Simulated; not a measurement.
Cd5TeS4:
```cif
data_Cd10S8Te2
_chemical_formula_sum 'Cd10 Te2 S8'
_space_group_name_H-M_alt 'I-4m2'
_space_group_IT_number 119
_space_group_name_Hall 'I -4 -2'
_cell_length_a 4.17672
_cell_length_b 4.17672
_cell_length_c 29.21093
_cell_angle_alpha 90.000
_cell_angle_beta 90.000
_cell_angle_gamma 90.000
loop_
_atom_site_label
_atom_site_type_symbol
_atom_site_symmetry_multiplicity
_atom_site_Wyckoff_symbol
_atom_site_fract_x
_atom_site_fract_y
_atom_site_fract_z
_atom_site_occupancy
Cd1 Cd 4 e 0.00000 0.00000 0.18971 1
Cd2 Cd 4 e 0.00000 0.00000 0.40545 1
Cd3 Cd 2 a 0.00000 0.00000 0.00000 1
Te1 Te 2 c 0.00000 0.50000 0.25000 1
S1 S 4 f 0.50000 0.00000 0.14202 1
S2 S 4 f 0.00000 0.50000 0.04729 1
```
(The calculation used a cell of 10 atoms; values per cell refer to that cell.)

Relaxed at zero pressure with LDA in a plane-wave PAW code.

Task: The volume is lowered by 6 % and shape and atoms relax at that volume. What pressure results, and how do the axes share the change?

Result: 4.5 GPa; a -1.7 %, b -1.7 %, c -2.7 %; the energy rises by 20 meV/atom.

Task: The gap sampled on the k-mesh is 0.41 eV before. And after?

Result: 0.55 eV.

Task: Give the new structure.

Result: 
Space group I-4m2 (No. 119); a = 4.1045 Å, b = 4.1045 Å, c = 28.4332 Å, α = 90.00°, β = 90.00°, γ = 90.00°

| atom | site | symmetry | x | y | z |
|---|---|---|---|---|---|
| Cd | 4e | 2mm. | 0.0000 | 0.0000 | 0.1894 |
| Cd | 4e | 2mm. | 0.0000 | 0.0000 | 0.4055 |
| Cd | 2a | -4m2 | 0.0000 | 0.0000 | 0.0000 |
| Te | 2c | -4m2 | 0.0000 | 0.5000 | 0.2500 |
| S | 4f | 2mm. | 0.5000 | 0.0000 | 0.1419 |
| S | 4f | 2mm. | 0.0000 | 0.5000 | 0.0472 |

The phase is kept; no other phase was compared at this pressure.

The workflow started from a Materials Project entry (that database holds measured and hypothetical structures alike); the Crystallography Open Database copy checked does not list it. Whether it is the stable phase at ambient conditions was not checked. The LDA relaxation kept the symmetry of its start; its stability against distortions is not shown here. Scalar-relativistic: spin–orbit coupling is off unless named, which matters more the heavier the elements.

Potentials: the later of the program's two PAW sets.
